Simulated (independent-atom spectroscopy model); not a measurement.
Calculated for a thin film: kinematic factor at the mean atomic weight, Rutherford cross section in the laboratory frame with L'Ecuyer screening, area = atoms × cross section. Energy loss, isotope splitting and nuclear resonances are left out, resolution is ideal, and atoms about as light as the ion give no peak. Conditions: 2 MeV ⁴He ions, scattering angle 120°.

Question: Which composition gives this spectrum?

| energy (keV) | relative intensity |
| --- | --- |
| 1695 | 13.4 |
| 1861 | 100.0 |

In this model the signal per atom, relative to the largest, is 0.223 for the peak at 1695, 1.00 for the peak at 1861.

A. Er₅Ge₃
B. Er₂Ge₅
C. ErGe₃
D. ErGe

Answer: A. Assignments: 1695 Ge, 1861 Er. Intensity over signal per atom gives Ge 13.4/0.223 ≈ 60, Er 100.0/1.00 ≈ 100, in the ratio 3 : 5.
